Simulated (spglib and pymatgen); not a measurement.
Na in P6₃/mmc

Space group P6₃/mmc (No. 194); a = b = 3.6888 Å, c = 6.2692 Å, α = β = 90.00°, γ = 120.00°

```tsv
atom	site	symmetry	x	y	z
Na	2c	-6m2	0.3333	0.6667	0.2500
```

**Question.** What layers does a cut along (110) meet, and what is the surface unit cell?

**Answer.** Surface mesh 6.269 Å × 6.389 Å, angle 90.0°, area 40.05 Å². The stacking repeats (up to a lateral shift) every 1.844 Å. Layers (atoms within 0.1 Å grouped), per mesh:

```tsv
layer	height (Å)	atoms	gap to next (Å)
1	0.00	Na2	1.84
```

Coordinates from mp-10172 of the Materials Project (computed, not measured). Worked out with spglib and pymatgen to 0.01 Å.
